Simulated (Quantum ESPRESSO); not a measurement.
Field gradients of ZrO2 from PBE PAW (JTH datasets; density from pw.x of a modified build of Quantum ESPRESSO, gradients reconstructed from it by a script), 22.5 Ha, k-mesh 8×8×8 through Γ:

```
CELL_PARAMETERS angstrom
     -2.00760     2.00760     5.34588
      2.00760    -2.00760     5.34588
      2.00760     2.00760    -5.34588
ATOMIC_POSITIONS crystal
  Zr 0.00000 0.00000 0.00000
  Zr 0.75000 0.25000 0.50000
  O  0.79839 0.79839 0.00000
  O  0.54839 0.04839 0.50000
  O  0.95161 0.45161 0.50000
  O  0.20161 0.20161 0.00000
```
The cell comes from the Materials Project (a computed structure). It is ZrO2 in I4₁/amd; whether this form has been observed was not checked. Stability against distortions was not tested. The run has no spin polarisation.

Vzz is the sum of three terms, each taken along its main axis: the smooth valence density, the ions (nucleus and frozen core) with the augmentation charges of all other spheres, and the all-electron minus smooth density in the atom's own sphere. The split hangs on the datasets.  Cores are frozen. Against all-electron runs on small test molecules, this scheme's |Vzz| missed by −2 to +6 % on O. Zr had no test against all-electron runs.

```csv
site,smooth valence density,ions and other spheres,own sphere,Vzz (a.u.)
"Zr (atoms 1, 2)",-0.086,0.087,___,___
"O (atoms 3, 4, 5, 6)",-0.528,0.555,___,___
```

### Question
Fill in the missing entries.

### Answer

- Zr (atoms 1, 2), own sphere: 0.245
- Zr (atoms 1, 2), Vzz (a.u.): 0.246
- O (atoms 3, 4, 5, 6), own sphere: 0.020
- O (atoms 3, 4, 5, 6), Vzz (a.u.): 0.046
